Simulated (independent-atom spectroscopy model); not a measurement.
**Angle-resolved photoemission from 0.91 nm SnO₂ on Si**

Model calculation of the angle-resolved photoelectron peak ratio of a uniform film on a substrate, with effective attenuation lengths from TPP-2M inelastic mean free paths (nominal band gaps) corrected for elastic scattering by the single-scattering albedo, Dirac-Hartree-Slater cross sections, magic-angle geometry in the dipole approximation. Angles are from the surface normal. Film SnO₂ (6.47 g/cm³) on Si (2.33 g/cm³), photon energy 1253.6 eV, peaks Sn 3d5/2 (film) and Si 2s (substrate).

Attenuation lengths: 1.22 nm for the film peak in the film, 1.64 nm for the substrate peak in the film and 2.33 nm in the substrate.

The ratio is R = R∞·[1 − exp(−d/(L_f cos θ))]/exp(−d/(L_s cos θ)), with L_f and L_s the first two lengths and R∞ = 4.531 the ratio of the bulk signals, which holds the third.

```
emission angle (°)  film/substrate ratio
                 0                  4.14
                10                  4.21
                20                  4.47
                30                  4.95
                40                  5.80
                45                  6.45
                50                  7.35
                55                  8.64
```
